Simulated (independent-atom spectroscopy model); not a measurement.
**K₈MgMn₄O₁₆: calculated X-ray and electron spectroscopy data**

Density 2.586 g/cm³ (from a DFT-relaxed cell); formula mass 813 g/mol; mass fractions K 38.5 %, Mg 3.0 %, Mn 27.0 %, O 31.5 %.

**Photoelectron survey.** Simulated without chemical shifts from Dirac-Slater cross sections, dipole angular factors and TPP-2M paths; analyser transmission is flat. The TPP-2M gap parameter is set to 0, which shortens the paths if the solid is an insulator. At this photon energy non-dipole terms are ignored and TPP-2M is extrapolated. Listed are full shells bound by more than 14 eV, with kinetic energy above 150 eV and area above 1 % of the strongest (a doublet is listed only if both partners pass the cuts on binding and kinetic energy, and then whole if its stronger partner passes 1 %); Auger lines and the 2s levels of N, O and F are left out, and shallow levels are bands in real solids.

Conditions: photon energy 9251.7 eV, 90° between source and analyser.

Peaks as binding energy (eV) (assignment, relative intensity): 34.8 (K 3s, 1.3), 82.3 (Mn 3s, 2.0), 294.6 (K 2p3/2, 1.5), 297.3 (K 2p1/2, 0.80), 378.6 (K 2s, 10.2), 532.0 (O 1s, 8.9), 638.7 (Mn 2p3/2, 3.8), 649.9 (Mn 2p1/2, 2.0), 769.1 (Mn 2s, 13.2), 1303.0 (Mg 1s, 2.8), 3608.4 (K 1s, 100.0), 6539.0 (Mn 1s, 70.7).

**Photon attenuation.** Calculated by the mixture rule from the Elam, Ravel and Sieber tables (narrow beam).

```csv
hν (keV),μ/ρ (cm²/g),half-value layer (mm),photo (%),coherent (%),incoherent (%)
2.02,890.2,0.00301,99.7,0.3,0.0
5.67,180.2,0.0149,99.2,0.7,0.0
9.48,85.51,0.0313,99.0,0.9,0.1
10,73.85,0.0363,98.9,1.0,0.1
17.48,15.59,0.172,96.9,2.3,0.8
20,10.65,0.252,95.9,2.8,1.3
40,1.546,1.73,83.9,6.6,9.5
50,0.8744,3.07,75.1,8.1,16.9
122.1,0.1879,14.3,21.9,7.7,70.4
511,0.08450,31.7,0.7,1.1,98.2
```
